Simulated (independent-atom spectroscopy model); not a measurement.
**X-ray reflectivity of CdTe / ZrO₂ / Sn / La / MgO**

Calculated: specular X-ray reflectivity by Parratt recursion with Névot-Croce roughness and Henke factors; no beam divergence or background; θ is the grazing angle of incidence, not 2θ. Photon energy 17479.3 eV; layers from the top.

```tsv
layer	density (g/cm³)	thickness (nm)	roughness of its top (nm)
CdTe	5.16	1.7	0.51
ZrO₂	5.24	24.9	0.38
Sn	7.07	4.71	0.74
La	5.24	2.97	0.37
MgO	3.58	substrate	0.99
```

(θ (°), log₁₀ R): (0.060, -0.01), (0.070, -0.01), (0.080, -0.01), (0.090, -0.01), (0.100, -0.02), (0.110, -0.02), (0.120, -0.02), (0.130, -0.03), (0.140, -0.07), (0.150, -0.54), (0.160, -0.74), (0.170, -0.59), (0.180, -1.06), (0.190, -4.11), (0.200, -1.35), (0.210, -1.15), (0.220, -1.32), (0.230, -1.89), (0.240, -4.15), (0.250, -2.12), (0.260, -1.79), (0.270, -1.81), (0.280, -2.08), (0.290, -2.69), (0.300, -3.44), (0.310, -2.69), (0.320, -2.41), (0.330, -2.40), (0.340, -2.58), (0.350, -2.94), (0.360, -3.39), (0.370, -3.28), (0.380, -3.02), (0.390, -2.94), (0.400, -3.02), (0.410, -3.22), (0.420, -3.47), (0.430, -3.51), (0.440, -3.42), (0.450, -3.39), (0.460, -3.49), (0.470, -3.68), (0.480, -3.76), (0.490, -3.64), (0.500, -3.55), (0.510, -3.59), (0.520, -3.82), (0.530, -4.23), (0.540, -4.29), (0.550, -3.89)

The reflectivity stays below one half from 0.15° on. Away from its ends the grid shows 8 minima deeper than 0.02 in log₁₀ R, and log₁₀ R is -3.9 at 0.55°.
